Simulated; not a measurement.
Formation energy of AcI (space group P6_3/mmc, from a cell of LaI)

Method: LDA, scalar-relativistic; no spin polarisation; PAW, 600 eV, 10×10×4 k-mesh, Gaussian smearing of 0.05 eV. The datasets are the program's generated set soft_2.

This is a trial structure made by placing the elements on a prototype's sites, so it needn't be the stable form.

It takes space group P6_3/mmc (No. 194, hexagonal). Conventional cell: a = 3.955 Å, b = 3.955 Å, c = 10.095 Å, α = 90.00°, β = 90.00°, γ = 120.00°. Ac (site symmetry -3m) is surrounded by 6 I at 3.40 Å. I (site symmetry -6m2) has 6 Ac at 3.40 Å as nearest neighbours. (Shells end 15 % past the nearest neighbour.)

The elements were computed in their standard states with the same datasets, cutoff and functional (metals past bismuth relaxed, though not below 94.5 % of their measured volumes, the rest of the way estimated from pressure and bulk modulus). Total energies depend on the potentials used, so only differences within one code and one set of settings carry meaning.

Energy of the relaxed cell (4 atoms, smearing extrapolated to zero): -46068.622 eV. Elements, in eV/atom: Ac -15676.210, I -7355.862.

Task: What is the formation energy?

Result: [-46068.622 − (2 × -15676.210 + 2 × -7355.862)] / 4 = -1.12 eV/atom, or -108 kJ per mole of atoms.

The value is for 0 K, without zero-point energy. Uncorrected semilocal values for oxides, chalcogenides and halides often miss by tenths of an eV an atom. A negative value shows stability against the elements alone, not against other compounds or structures.

A formal count (Ac³⁺, I⁻) leaves 2 electrons a formula unit beyond the anions' closed shells. They go into the bands above the anion p states, which fits the metal found.

Scalar-relativistic only: spin–orbit splittings of the heavy atoms' levels are missing.

Timing: the LDA single point behind this (4 atoms in its input) took 84 s of wall time on 4 threads of Arm Neoverse N1. Launch command: `dft run input.yaml --threads 4 --pin off --max-ram 4096MiB --backend cpu --events-out ev --progress --plain --runs-dir out`. The host was shared with other jobs. The program was a development build.
